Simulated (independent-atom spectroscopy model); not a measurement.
# X-ray reflectivity of In / Sn / Si

Simulated: specular X-ray reflectivity by Parratt recursion with Névot-Croce roughness and Henke factors; no beam divergence or background; θ is the grazing angle of incidence, not 2θ. Photon energy 8047.8 eV; layers from the top.

```
layer  density (g/cm³)  thickness (nm)  roughness of its top (nm)
   In             6.53            4.49                       0.46
   Sn             6.35            3.08                        0.2
   Si             2.33       substrate                       0.21
```

```tsv
θ (°)	log₁₀ R
0.1	-0.03
0.15	-0.05
0.2	-0.07
0.25	-0.21
0.3	-0.36
0.35	-0.54
0.4	-0.75
0.45	-1.01
0.5	-1.31
0.55	-1.69
0.6	-2.15
0.65	-2.70
0.7	-3.01
0.75	-2.81
0.8	-2.64
0.85	-2.58
0.9	-2.60
0.95	-2.69
1	-2.84
1.05	-3.06
1.1	-3.38
1.15	-3.84
1.2	-4.48
1.25	-4.39
1.3	-3.96
1.35	-3.72
1.4	-3.61
1.45	-3.59
1.5	-3.63
1.55	-3.73
1.6	-3.90
1.65	-4.16
1.7	-4.54
1.75	-5.22
1.8	-6.82
1.85	-5.23
1.9	-4.77
1.95	-4.56
2	-4.48
2.05	-4.47
2.1	-4.53
2.15	-4.66
2.2	-4.87
2.25	-5.19
2.3	-5.72
2.35	-6.67
2.4	-6.09
2.45	-5.56
2.5	-5.30
2.55	-5.18
```

The reflectivity stays below one half from 0.3° on. Away from its ends the grid shows 4 minima deeper than 0.02 in log₁₀ R, and log₁₀ R is -5.2 at 2.55°.
